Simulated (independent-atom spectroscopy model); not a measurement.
Calculated for a thin film: kinematic factor at the mean atomic weight, Rutherford cross section in the laboratory frame with L'Ecuyer screening, area = atoms × cross section. Energy loss, isotope splitting and nuclear resonances are left out, resolution is ideal, and atoms about as light as the ion give no peak. Conditions: 2 MeV ⁴He ions, scattering angle 160°.

Q: Which composition gives this spectrum?

```tsv
energy (keV)	relative intensity
1536	2.4
1760	16.8
1833	100.0
```

In this model the signal per atom, relative to the largest, is 0.141 for the peak at 1536, 0.504 for the peak at 1760, 1.00 for the peak at 1833.

A. Hf₆CoSb₂
B. Hf₃CoSb
C. Hf₁₂CoSb₄
D. Hf₁₂Co₂Sb

A: A. Assignments: 1536 Co, 1760 Sb, 1833 Hf. Intensity over signal per atom gives Co 2.4/0.141 ≈ 17, Sb 16.8/0.504 ≈ 33, Hf 100.0/1.00 ≈ 100, in the ratio 1 : 2 : 6.
